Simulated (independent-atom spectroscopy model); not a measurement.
Calculated with the Sherman equation for a thick sample under monochromatic light: primary fluorescence only, ideal detector. Only a fixed set of main lines is modelled (Kα, Kβ; from Sc Lℓ, Lη, Lα, Lβ1-4,6,15, Lγ1-3; from Gd Mα and Mβ, which are rough), and Siegbahn partners within 80 eV are merged at their weighted mean. Lines under 1 keV or 0.3 % are left out. Conditions: 22.163 keV photons, incidence 60°, take-off 40° from the surface.

Question: Every element of the compound shows at least one peak. Which elements are present, and in what ratio?

| energy (keV) | relative intensity |
| --- | --- |
| 4.285 | 0.47 |
| 4.620 | 0.34 |
| 8.722 | 0.69 |
| 9.899 | 1.8 |
| 9.989 | 16.2 |
| 10.647 | 0.32 |
| 11.561 | 1.5 |
| 11.824 | 14.3 |
| 11.908 | 100.0 |
| 11.923 | 4.8 |
| 11.992 | 1.8 |
| 13.290 | 14.7 |
| 13.469 | 1.1 |
| 13.830 | 2.0 |
| 14.262 | 0.33 |

Answer: Cs₂HgBr₄. Assignments: 4.285 Cs Lα1,2, 4.620 Cs Lβ1, 8.722 Hg Lℓ, 9.899 Hg Lα2, 9.989 Hg Lα1, 10.647 Hg Lη, 11.561 Hg Lβ4, 11.824 Hg Lβ1, 11.908 Br Kα1,2, 11.923 Hg Lβ2,15, 11.992 Hg Lβ3, 13.290 Br Kβ1,3, 13.469 Br Kβ2, 13.830 Hg Lγ1, 14.262 Hg Lγ3. In a thick sample the intensity ratios also depend on absorption in the matrix, so the composition follows only by matching a full calculation.
